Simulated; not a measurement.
A starting guess for PdRhN2:

```
CELL_PARAMETERS angstrom
      1.41541     0.81719     5.95270
     -1.41541     0.81719     5.95270
      0.00000    -1.63438     5.95270
ATOMIC_POSITIONS crystal
  Rh 0.50000 0.50000 0.50000
  Pd 0.00000 0.00000 0.00000
  N  0.88776 0.88776 0.88776
  N  0.11224 0.11224 0.11224
```

Spin-polarised; directions of the starting spins, atom by atom: ↑ 0 0 0.

Problem. What pressure and largest force component does plane-wave PAW r²SCAN find here?

Solution. 44.7 GPa and 4.20 eV/Å.

Problem. Cell and atoms are relaxed under the start's symmetry. What changes?

Solution. The volume grows by 12.7 % and the energy changes by -260 meV/atom; space group R-3m. Structure at the end of this first relaxation, on a coarse k-mesh:
```
CELL_PARAMETERS angstrom
      1.48557     0.85769     6.08912
     -1.48557     0.85769     6.08912
      0.00000    -1.71538     6.08912
ATOMIC_POSITIONS crystal
  Rh 0.50000 0.50000 0.50000
  Pd 0.00000 0.00000 0.00000
  N  0.89309 0.89309 0.89309
  N  0.10691 0.10691 0.10691
```

The start of the workflow was typed in or built on a structure type; neither database checked (COD, Materials Project) lists it. Its standing as an ambient phase is unchecked. Symmetry was held in the r²SCAN relaxation; its stability against distortions is not shown here. The workflow began spin-polarised and lost its moments. Its formation energy is positive at this level, so the cell may be metastable or incomplete.

Potentials: the later of the program's two PAW sets.
